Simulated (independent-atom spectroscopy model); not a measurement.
X-ray reflectivity of Ti / MgO

Model calculation of the specular X-ray reflectivity by Parratt recursion with Névot-Croce roughness and Henke factors; no beam divergence or background; θ is the grazing angle of incidence, not 2θ. Photon energy 10000 eV; layers from the top.

```
layer  density (g/cm³)  thickness (nm)  roughness of its top (nm)
   Ti             4.28            4.15                       0.54
  MgO             3.58       substrate                       0.76
```

(θ (°), log₁₀ R): (0.100, -0.02), (0.150, -0.03), (0.200, -0.06), (0.250, -0.88), (0.300, -1.37), (0.350, -1.70), (0.400, -1.97), (0.450, -2.20), (0.500, -2.42), (0.550, -2.62), (0.600, -2.82), (0.650, -3.02), (0.700, -3.22), (0.750, -3.40), (0.800, -3.58), (0.850, -3.75), (0.900, -3.90), (0.950, -4.03), (1.000, -4.15), (1.050, -4.26), (1.100, -4.36), (1.150, -4.46), (1.200, -4.57), (1.250, -4.67), (1.300, -4.79), (1.350, -4.90), (1.400, -5.03), (1.450, -5.15), (1.500, -5.28), (1.550, -5.42), (1.600, -5.55), (1.650, -5.68), (1.700, -5.80), (1.750, -5.92), (1.800, -6.04), (1.850, -6.16), (1.900, -6.27), (1.950, -6.38), (2.000, -6.50), (2.050, -6.62), (2.100, -6.74), (2.150, -6.86), (2.200, -6.99), (2.250, -7.12), (2.300, -7.25), (2.350, -7.38), (2.400, -7.51), (2.450, -7.65), (2.500, -7.78), (2.550, -7.92), (2.600, -8.06), (2.650, -8.19), (2.700, -8.33), (2.750, -8.47), (2.800, -8.61), (2.850, -8.75), (2.900, -8.89)

The reflectivity stays below one half from 0.25° on. Away from its ends the grid shows no minima deeper than 0.02 in log₁₀ R, and log₁₀ R is -8.9 at 2.9°.
